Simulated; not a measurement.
AlN:
Space group P6₃mc (No. 186); a = b = 3.121 Å, c = 10.112 Å, α = β = 90.00°, γ = 120.00°

```tsv
atom	site	symmetry	x	y	z
Al	2a	3m.	0.0000	0.0000	0.0014
Al	2b	3m.	0.3333	0.6667	0.2503
N	2a	3m.	0.0000	0.0000	0.3119
N	2b	3m.	0.3333	0.6667	0.0620
```

Relaxed at zero pressure with the unnamed program at the PBE level (PAW).

Question: The volume is raised by 6 % and shape and atoms relax at that volume. What pressure results, and how do the axes share the change?

Answer: -10.0 GPa; a 1.9 %, b 1.9 %, c 2.1 %; the energy rises by 21 meV/atom.

Question: The gap sampled on the k-mesh is 4.00 eV before. And after?

Answer: 3.51 eV.

Question: Give the new structure.

Answer: 
Space group P6₃mc (No. 186); a = 3.181 Å, b = 3.181 Å, c = 10.319 Å, α = 90.00°, β = 90.00°, γ = 120.00°

```csv
atom,site,symmetry,x,y,z
Al,2a,3m.,0.0000,0.0000,0.0013
Al,2b,3m.,0.3333,0.6667,0.2503
N,2a,3m.,0.0000,0.0000,0.3120
N,2b,3m.,0.3333,0.6667,0.0621
```

The phase is kept; no other phase was compared at this pressure.

Space group P6_3mc. A made-up cell: these elements were put on the sites of a structure type. Its sites differ from those of the usual phase in this space group: another stacking or structure type. The cell was relaxed with PBE under the symmetry of its start; phonons on a q-mesh show no instability.

Potentials: the later of the program's two PAW sets.
